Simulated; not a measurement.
According to r²SCAN (plane waves, PAW), HfO$_{2}$ in the fluorite structure (Fm-3m) relaxes to a = 5.058 Å. Hf has 8 nearest neighbours from 2.19 Å (cubic); O has 4 nearest neighbours from 2.19 Å (tetrahedral). Against the elements it lies at -3.69 eV/atom, with no fitted shifts.

It is gapped at this level: 4.30 eV (direct). The valence maximum lies at X and the conduction minimum at X (3 equivalent valleys). The screened hybrid HSE06 puts the gap at 5.41 eV. Gap from r²SCAN with spin–orbit coupling: 4.31 eV. Electrons at the band edge weigh 0.76, 0.76, 1.2 mₑ (principal values). The hole mass is 0.28, 2.9, 2.9 mₑ (principal values).

An equation-of-state fit gives a bulk modulus of 271 GPa. Bader charges are Hf +2.77, O -1.39 e.

This is a known high-temperature phase of the composition, computed here at zero pressure and temperature. The r²SCAN relaxation kept the symmetry of its start; its stability against distortions is not shown here. No spin polarisation was allowed. The references are the lowest solids computed at this level, not always the standard phases (solids in place of the gases). Spin–orbit coupling is left out wherever it is not named.

Potentials: the later of the program's two PAW sets.
